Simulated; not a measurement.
Phonons of a relaxed structure of Cu by density-functional perturbation theory (low response-accuracy setting, no LO–TO term) at Γ and zone-boundary points with q components 0 or ½ of the primitive reciprocal vectors. The numbers are results of r2SCAN (plane waves to 500 eV, PAW, scalar-relativistic), not measurements. Γ-centred k-mesh 18×18×18, Fermi–Dirac smearing 0.05 eV. The values are rounded to 5 cm⁻¹; in metals and narrow-gap cells they move by 10 % and more with mesh and smearing.

```
Cu
1.0
    0.00000     1.78837     1.78837
    1.78837     0.00000     1.78837
    1.78837     1.78837     0.00000
Cu
1
Direct
  0.50000   0.50000   0.50000
```

Space group Fm-3m (No. 225), fcc (Cu type).

Question: Are there soft modes? Where, and how strong?

Answer: No instability shows at these points (nothing beyond 15i cm⁻¹, the threshold used here). Other wavevectors were not sampled, so this does not prove stability.

Question: Give the phonon wavenumbers.

Answer: 
```csv
q,wavenumbers (cm⁻¹; i marks imaginary)
Γ,0 (×3)
"L (½, 0, 0)","120 (×2), 260"
"X (½, ½, 0)","180 (×2), 255"
```

No spin polarisation in the result.
